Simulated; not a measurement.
A run. Input:

Input:
```yaml
crystal:
  lattice:
    - [3.611132972, 0.0, 0.0]
    - [-1.805566486, 3.1273328902, 0.0]
    - [0.0, 0.0, 45.0]
  periodic: [true, true, false]
  atoms:
    - { symbol: P, position: [0.3333333333, 0.6666666667, 0.395528196] }
    - { symbol: Si, position: [0.6666666667, 0.3333333333, 0.4175400277] }
    - { symbol: P, position: [0.6666666667, 0.3333333333, 0.4672490394] }
    - { symbol: Ta, position: [0.0, 0.0, 0.5] }
    - { symbol: P, position: [0.6666666667, 0.3333333333, 0.5327509606] }
    - { symbol: Si, position: [0.6666666667, 0.3333333333, 0.5824599723] }
    - { symbol: P, position: [0.3333333333, 0.6666666667, 0.604471804] }
kpoints:
  mp_grid: { grid: [24, 24, 1] }
basis: { xc_grid: 2 }
hamiltonian:
  xc: pbe
  pseudopotentials: { kind: paw }
scf:
  occupations: { method: gaussian, width: 0.05 }
relax:
  f_tol: 0.005
  max_steps: 150
output:
  eigenvalues: true
  stress: true
  write_potential: true
  volumetric_format: []
```

Output (shortened):

```
WARN output.stress: scf.convergence.dr2_threshold = 2.5e-8 eV (the default of a walk held to its f_tol) is looser than the 7e-10 eV advised for a printed …
Relaxation: its limit of steps is 150 (relax.max_steps)
Pseudopotentials: kind: paw
Pseudopotential: P, paw, valence charge 5
Pseudopotential: Si, paw, valence charge 4
Pseudopotential: Ta, paw, valence charge 13
Functional definition: PBE
Crystal: 7 atoms, lattice volume = 508.195 Å³
Basis set: ecut = 420 eV, 9799 PW (Γ), exchange–correlation on 50×50×640 points (8 copies of the dense FFT grid, shifted against one another)
Bands: 28, of which v1, the nominal top of the filled ones, is band 21 counted from 1 (20 counted from 0)
Symmetry: 12 space group operations
Space group: P-6m2 (ITA 187), of the structure as read, at distance tolerance 8.0e-5 Å
k-points: 61 of 576 (time reversal used)
Initial wavefunctions: pseudopotential atomic-orbital guess
Eigensolver: davidson
Functional: x = pbe(κ = 0.804, μ = 0.2195149727645171), c = pbe(β = 0.06672455060314922)
all-band conjugate gradients solve this SCF's bands
SCF 1 converged in 9 iterations: F = -14228.780290 eV  dr2 = 2.15e-10
relax step   1: F+E_penalty+E_count = -14228.78028952 eV  Δ(F+E_penalty+E_count) = +0.000e0 eV  max|allowed force component| = 4.081e-1 eV/Å  Δτ_max = 0.0000 Å  (9 SCF iters, dr2 threshold 6.25e-7 eV, accepted)
density extrapolation: transplant  |δρ|_rms = 2.020e-2 e/Å³  SAD shift = 1.008e-2 e/Å³
Crystal: 7 atoms, lattice volume = 508.195 Å³
Initial density: handed on by an earlier stage of this run
Initial wavefunctions: those handed on with the density
SCF 2 converged in 6 iterations: F = -14228.787830 eV  dr2 = 7.94e-6
relax step   2: F+E_penalty+E_count = -14228.78783009 eV  Δ(F+E_penalty+E_count) = -7.541e-3 eV  max|allowed force component| = 2.996e-1 eV/Å  Δτ_max = 0.0784 Å  (6 SCF iters, dr2 threshold 1.04e-5 eV, accepted)
density extrapolation: transplant  |δρ|_rms = 2.047e-2 e/Å³  SAD shift = 3.937e-3 e/Å³
Crystal: 7 atoms, lattice volume = 508.195 Å³
SCF 3 converged in 6 iterations: F = -14228.798553 eV  dr2 = 1.36e-6
  Residual-converged pass: ⟨swp⟩=1.0  Hψ=1953  notcnv=0  max |occ|·‖R‖ = 7.0e-9 eV (tolerance 1.0e-8 eV)  dr2=1.36e-6  dr2_onsite=6.70e-9  max |Δocc| = 1.4e-10
relax step   3: F+E_penalty+E_count = -14228.79855290 eV  Δ(F+E_penalty+E_count) = -1.072e-2 eV  max|allowed force component| = 2.549e-2 eV/Å  Δτ_max = 0.0284 Å  (6 SCF iters, dr2 threshold 5.61e-6 eV, accepted)
density extrapolation: transplant  |δρ|_rms = 2.039e-2 e/Å³  SAD shift = 3.338e-4 e/Å³
Crystal: 7 atoms, lattice volume = 508.195 Å³
SCF 4 converged in 6 iterations: F = -14228.798632 eV  dr2 = 2.61e-9
relax step   4: F+E_penalty+E_count = -14228.79863243 eV  Δ(F+E_penalty+E_count) = -7.954e-5 eV  max|allowed force component| = 6.084e-3 eV/Å  Δτ_max = 0.0031 Å  (6 SCF iters, accepted)
density extrapolation: transplant  |δρ|_rms = 2.039e-2 e/Å³  SAD shift = 3.818e-5 e/Å³
Crystal: 7 atoms, lattice volume = 508.195 Å³
SCF 5 converged in 4 iterations: F = -14228.798635 eV  dr2 = 8.28e-9
relax step   5: F+E_penalty+E_count = -14228.79863477 eV  Δ(F+E_penalty+E_count) = -2.339e-6 eV  max|allowed force component| = 9.214e-5 eV/Å  Δτ_max = 0.0003 Å  (4 SCF iters, accepted)
WARN: The output density's exchange-correlation potential varies sharply where the density is thin …
SCF converged after 4 iterations
Stability not checked: this state was not tested for a lower state beside it, because too few of the mixer's solves of this state at the end of the SCF gave a …
Free energy (F): -14228.798635 eV
Harris-Foulkes:  -14228.798635 eV  (|F-HF|=1.29e-8)
Internal energy: -14228.795483 eV  (E = F + TS)
E sigma→0 (E₀):  -14228.797059 eV
Entropy (-TS):   -0.003151 eV (-0.450 meV/atom)
Fermi energy:    -5.371223 eV
--- Per-component energies (eV) ---
  E_band       = -731.990687
  E_kinetic    = 725.703567
  E_local      = -107232.670905  (includes V_loc(G=0)·N_el)
  E_nonlocal   = 199.999970
  E_hartree    = 53131.109248
  E_xc         = -573.966307
  E_vxc        = -539.371228  (∫ρ·V_xc dr)
  E_paw        = -11699.200554  (= ΣΔE_a)
  E_vpaw       = -147.855937  (= ΣTr[D̂ρ^β])
  E_aug_tail   = 0.000186  (compensation charges beyond the density's cutoff)
  E_ewald      = 51220.229312
  E_smearing   = -0.003151  (= −TS)
  E_closure    =  0.000000  (closes the sum)
  Σ components = -14228.798635   (vs F -14228.798635, Δ=0.00e0)
--- Forces (eV/Å), atoms counted from 1 ---
  atom   1  P      0.00000000     0.00000000     0.00009214
  atom   2  Si     0.00000000     0.00000000    -0.00001327
  atom   3  P      0.00000000     0.00000000    -0.00007623
  atom   4  Ta     0.00000000     0.00000000     0.00000000
  atom   5  P      0.00000000     0.00000000     0.00007623
  atom   6  Si     0.00000000     0.00000000     0.00001327
  atom   7  P      0.00000000     0.00000000    -0.00009214
  max |Σ_I F_I| component: 3.70e-17 eV/Å
--- 2D stress c σ (N/m, compression-positive) ---
       -4.830557       0.000000       0.000000
        0.000000      -4.830557       0.000000
        0.000000       0.000000       0.000000
  P = ½ c Tr σ = -4.8306 N/m
  The stress holds the Pulay correction. Without it, at fixed plane waves: P = -4.8597 N/m
  The stress includes an estimate of the error left by incomplete SCF convergence (largest component -0.0001 N/m; it does not cover the PAW one-centre terms).
--- Band table (eV; the first three rows and the last of 61) ---
  k-point 0: bands = ["-73.1604", "-39.6736", "-39.6736", "-39.5768", "-18.5367", "-18.4352", "-17.1262", "-15.5017", "-12.2025", "-10.0751", "-8.1332", "-7.6519", "-7.6519", "-6.8378", "-6.8378", "-6.7183", "-6.7183", "-6.2140", "-6.0952", "-6.0952", …
  k-point 1: bands = ["-73.1603", "-39.6759", "-39.6742", "-39.5764", "-18.5149", "-18.4137", "-17.1047", "-15.4929", "-12.1868", "-10.0741", "-8.1205", "-7.7230", "-7.6350", "-7.0220", "-6.8995", "-6.8842", "-6.7575", "-6.2842", "-6.1238", "-6.0621", …
  k-point 2: bands = ["-73.1601", "-39.6827", "-39.6758", "-39.5753", "-18.4497", "-18.3493", "-17.0409", "-15.4670", "-12.1415", "-10.0748", "-8.1065", "-7.9162", "-7.5890", "-7.4760", "-7.3212", "-7.0117", "-6.8612", "-6.4110", "-6.2067", "-6.0592", …
  k-point 60: bands = ["-73.1558", "-39.7766", "-39.7563", "-39.5521", "-15.8976", "-15.5143", "-15.5140", "-15.4345", "-13.3785", "-12.8906", "-10.6922", "-10.6073", "-9.8216", "-9.2980", "-9.1680", "-8.7472", "-8.3143", "-7.1425", "-6.9181", "-6.8365", …
  band table: 28 of 28 bands, residual norms ≤ 1.0e-3 eV
--- Relaxed structure (5 steps of the walk, 5 accepted, 0 SCFs on fresh bases) ---
  F+E_penalty+E_count = -14228.79863477 eV   max|allowed force component| = 9.214e-5 eV/Å
  cell:  # Å, volume = 508.1947 Å³
    - [3.6111329720025402, 0.0, 0.0]
    - [-1.8055664860012701, 3.1273328901978, 0.0]
    - [0.0, 0.0, 45.0]
  atoms:
    - { symbol: P, position: [0.33333333333333337, 0.6666666666666669, 0.39662334211039035] }
    - { symbol: Si, position: [0.6666666666666666, 0.3333333333333333, 0.41802849450089363] }
    - { symbol: P, position: [0.6666666666666666, 0.3333333333333333, 0.46789341960063574] }
    - { symbol: Ta, position: [-5.286776307823467e-17, -4.7580986768957184e-17, 0.5] }
    - { symbol: P, position: [0.6666666666666666, 0.3333333333333333, 0.5321065803993644] }
    - { symbol: Si, position: [0.6666666666666666, 0.3333333333333333, 0.5819715054991064] }
    - { symbol: P, position: [0.33333333333333337, 0.6666666666666669, 0.6033766578896097] }
```

Cost: around 8 core-minutes (rough) on shared cores.

This run is a variant of the relaxed cell: strain +2 % along x, +2 % along y, atoms relaxed.

The layer was typed in or built on a layer type; whether it exists free-standing was not checked. The strained cell keeps its size and symmetry.

Potentials: the later of the program's two PAW sets.

The program is a plane-wave DFT code.
